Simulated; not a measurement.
Here is the system:

LiIn:
```cif
data_In8Li8
_chemical_formula_sum 'Li8 In8'
_space_group_name_H-M_alt 'Fd-3m :1'
_space_group_IT_number 227
_space_group_name_Hall 'F 4d 2 3 -1d'
_cell_length_a 6.90264
_cell_length_b 6.90264
_cell_length_c 6.90264
_cell_angle_alpha 90.000
_cell_angle_beta 90.000
_cell_angle_gamma 90.000
loop_
_atom_site_label
_atom_site_type_symbol
_atom_site_symmetry_multiplicity
_atom_site_Wyckoff_symbol
_atom_site_fract_x
_atom_site_fract_y
_atom_site_fract_z
_atom_site_occupancy
Li1 Li 8 a 0.00000 0.00000 0.00000 1
In1 In 8 b 0.50000 0.50000 0.50000 1
```
(The calculation used a cell of 4 atoms; values per cell refer to that cell.)

This is the PBE-relaxed structure.

### Question
All from PBE in a plane-wave PAW code, unless another level is named. Estimate the bulk modulus (Birch–Murnaghan fit).

### Answer
330 kbar.

### Question
And the elastic constants (relaxed ions, GPa)?

### Answer
C11 = 34.4, C12 = 32.0, C44 = 23.9.

### Question
Predict the highest zone-centre frequency.

### Answer
260 cm⁻¹.

The workflow started from a Materials Project entry (that database holds measured and hypothetical structures alike); the Crystallography Open Database files this formula in space group No. 227, but the cells were not matched. Its standing as an ambient phase is unchecked. The PBE relaxation kept the symmetry of its start; of distortions, only those at the zone centre were tested. As this level gives no gap, shear constants depend on the k-mesh and smearing (Fermi–Dirac, 0.1 eV here). As this level gives no gap, phonon frequencies hold no LO–TO term and depend on the k-mesh and smearing (Fermi–Dirac, 0.1 eV here).

Potentials: the later of the program's two PAW sets.
